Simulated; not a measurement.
Here is the system:

MgO:
```xyz
2
Lattice="0.0000 2.1039 2.1039 2.1039 0.0000 2.1039 2.1039 2.1039 0.0000" Properties=species:S:1:pos:R:3 pbc="T T T"
Mg     0.0000     0.0000     0.0000
O      2.1039     2.1039     2.1039
```

This is the PBE+D3(BJ)-relaxed structure.

**Question.** All from DFT-PBE+D3(BJ) with PAW potentials, unless another level is named. Give the hole effective mass, band 2 of 3 at the edge.

**Answer.** 2.1 along [100], 2.1 along [110], 3.6 along [111] (mₑ).

**Question.** What about the formation energy from the elements (no fitted shifts)?

**Answer.** -2790 meV/atom.

**Question.** Predict the weight of the conduction-edge state by species (Voronoi cells).

**Answer.** O 50 %, Mg 50 %.

Space group Fm-3m (rock salt). Symmetry was held in the PBE+D3(BJ) relaxation. The volume moved by -40 % from the start of the relaxation. The references are the lowest solids computed at this level, not always the standard phases (solids in place of the gases).

Potentials: the later of the program's two PAW sets.

Edges and masses are those of Kohn–Sham bands, whose gap is no quasiparticle gap.
